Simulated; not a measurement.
## CmTl in the CuAu-type structure

The computed numbers are results of r²SCAN, scalar-relativistic (collinear spin) in a plane-wave PAW code at 500 eV, 10×10×8 k-mesh, Gaussian smearing of 0.05 eV. The datasets are the program's generated set soft_2.

```
CELL_PARAMETERS angstrom
3.49286 0.00000 0.00000
0.00000 3.49286 0.00000
0.00000 0.00000 4.56007
ATOMIC_POSITIONS crystal
Cm 0.00000 0.00000 0.00000
Tl 0.50000 0.50000 0.50000
```

The start was a prototype's sites filled with these elements, not a measured cell.

The geometry is fixed. Moments are started on Cm in several ways. q is the propagation vector of an order in a doubled cell, in units of this cell's reciprocal vectors; doubled cells take an equivalent mesh or are counted from a ferromagnetic run in the same cell, unless said otherwise. Energies count from the first row, the state in which the cell was relaxed.

The starts:
- ferromagnetic
- no spin polarisation
- antiparallel, q = (0, 0, 1/2)
- antiparallel, q = (0, 1/2, 0)
- antiparallel, q = (0, 1/2, 1/2)

Question: Which start ends lowest?

Answer: Lowest: antiparallel, q = (0, 0, 1/2).

| start | largest typed moment (μB) | ΔE (meV/atom) | gap on the mesh (eV) | P (GPa) | final spin moments (μB) |
| --- | --- | --- | --- | --- | --- |
| ferromagnetic | 7.91 | 0.0 | metal | 0.0 | Cm 7.18; Tl -0.05 |
| no spin polarisation | 0.00 | 2700.5 | metal | -0.9 | none |
| antiparallel, q = (0, 0, 1/2) | 7.00 | -20.0 | metal | 0.3 | Cm 7.25, -7.25 |
| antiparallel, q = (0, 1/2, 0) | 7.00 | 17.9 | metal | 0.4 | Cm 7.19, -7.19 |
| antiparallel, q = (0, 1/2, 1/2) | 7.00 | 38.3 | metal | 0.4 | Cm 7.17, -7.17 |

The program noted a lower state or an instability beside: antiparallel, q = (0, 1/2, 0); antiparallel, q = (0, 1/2, 1/2). The lower rows of the table may be what it saw.

The cell was relaxed in the state of the first row, and its shape doesn't suit: antiparallel, q = (0, 1/2, 1/2) (uneven stress of 1.5 GPa).

The row without spin polarisation prices the pairing of the open shell's electrons, not a magnetic ordering energy.

Only orders that fit these small cells were tried, so the real crystal's order may be another.

Without a U the 5f levels of Cm lie too near the Fermi level, so their share of the states there, and what hangs on it, is overstated. No spin–orbit coupling, a notable omission for heavy elements. Site moments are of spin, integrated over atomic spheres.

The open shells may stand above their lowest state.

Cost: 7 of the runs behind this (inputs of 2 to 4 atoms) needed 40 s to 3.5 min of wall time each (median 96 s), on 2 threads (processor not recorded). For example: r2SCAN single point (5 runs, 2 to 4 atoms), 40 s to 2.7 min each; r2SCAN fixed-volume relaxation (2 atoms), 1.8 min. The times give a sense of scale, and aren't a controlled comparison. The program was a development build.
